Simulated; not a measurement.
TePb, a known structure type with other elements, at an estimated volume

```
CELL_PARAMETERS angstrom
0.00000 3.22281 3.22281
3.22281 0.00000 3.22281
3.22281 3.22281 0.00000
ATOMIC_POSITIONS crystal
Pb 0.00000 0.00000 0.00000
Te 0.50000 0.50000 0.50000
```

The numbers come from plane-wave PAW DFT: PBE, no spin polarisation, 420 eV, 7×7×7 Γ-centred k points, fermi-dirac occupations (width 0.1 eV). Nothing was relaxed.

Metal or insulator? Give the gap.

The gap is 0.71 eV, direct at the points sampled. A semilocal functional usually gives too small a gap.

Is it stable against the elements?

-0.39 eV an atom against the elements' usual phases (free molecules for gases, crystals otherwise, with no correction for O₂ or N₂), so it is bound against them; other compounds may still compete. Relaxing would lower it.

What is the character of the valence top and the conduction bottom?

Within 0.7 eV of the edges, the states project mainly on Te p (70 %), Pb s (14 %) and Pb p (13 %) below the gap and on Pb p (71 %) above it.

Are the atoms at rest?

The forces vanish by the symmetry of the sites.

What do density and ELF say about some of the short contacts?

Pb–Te at 3.22 Å: least valence density 0.20 e/Å³ and ELF 0.30 there. Both are smooth PAW fields, read partly inside the augmentation spheres.

Origin: a known structure type with other elements, at an estimated volume, so it need not be a known compound. Caveats: no spin-orbit coupling, which can shift this gap by tenths of an eV; the mesh misses a band edge that the path finds.

Cost: the run behind this (2 atoms in its input) took 16 s of wall time on one thread (processor not recorded). The program was a development build.
